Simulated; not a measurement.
CdAu$_{3}$ (Cu3Au type), conventional cell a = b = c = 4.120 Å, α = β = γ = 90.00°. The calculation uses the primitive cell of 4 atoms, to which meshes and values per cell refer.

Equation-of-state scan: isotropic scaling of the cell above, V₀ being its volume. Symmetry pins the atoms to their sites.

The numbers are results of PBEsol (plane waves to 420 eV, PAW, scalar-relativistic), not measurements. k mesh 11×11×11 (Γ-centred), Fermi-Dirac smearing 0.05 eV. The energy includes the smearing's −TS. CdAu3 was relaxed with its symmetry unable to fall. Spin-orbit coupling is left out, though Au is heavy. The relaxation of CdAu3 began in P4/mmm and ended in this group. This structure of CdAu3 comes from the Materials Project and wasn't matched to a measured cell, so whether it has been observed is unchecked. ΔE is measured from the relaxed starting cell. The last digit holds for this mesh only.

| V (Å³/atom) | ΔE (meV/atom) |
|---|---|
| 15.732 | 101.7 |
| 16.023 | 67.8 |
| 16.314 | 41.7 |
| 16.606 | 22.5 |
| 16.897 | 9.6 |
| 17.188 | 2.3 |
| 17.480 | 0.0 |
| 17.771 | 2.1 |
| 18.062 | 8.3 |
| 18.354 | 18.0 |
| 18.645 | 30.8 |
| 18.936 | 46.5 |
| 19.228 | 64.7 |

Problem. What is the fitted pressure derivative B₀′?

Solution. 5.7.

Problem. What bulk modulus B₀ follows from a third-order Birch-Murnaghan fit?

Solution. 147 GPa.

(Under strain, the slope of the energy per volume gives the stress and its curvature an elastic modulus.)
